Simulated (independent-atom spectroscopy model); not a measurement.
Calculated: refractive index n = 1 − δ + i β from Henke atomic scattering factors, independent atoms; the tables cover 30 eV to 30 keV.

The intended calculation: Rb₂ZrF₆, density 3.944 g/cm³, photon energy 17479.3 eV.

Question: This was typed. What does the program do?

```yaml
formula: Rb6ZrF2
density: 3.944   # g/cm3
photon_energy: 17479.3   # eV
```

Answer: It runs and returns δ = 2.265e-06, β = 1.537e-07. The atom counts were typed in reverse order, Rb₆ZrF₂ for Rb₂ZrF₆. The sound input gives δ = 2.325e-06 and β = 9.374e-08.
